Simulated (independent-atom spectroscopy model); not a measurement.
Model calculation of the refractive index n = 1 − δ + i β from Henke atomic scattering factors, independent atoms; the tables cover 30 eV to 30 keV.

The intended calculation: Li₅AuO₄, density 4.884 g/cm³, photon energy 9251.7 eV.

Question: This was typed. What does the program do?

```yaml
formula: Li5AuO4
density: 4.884   # g/cm3
photon_energy: 12   # eV
```

Answer: It refuses the input: photon energy outside the tables. The typed 12 eV is below 30 eV. The sound input gives δ = 9.714e-06 and β = 5.005e-07.
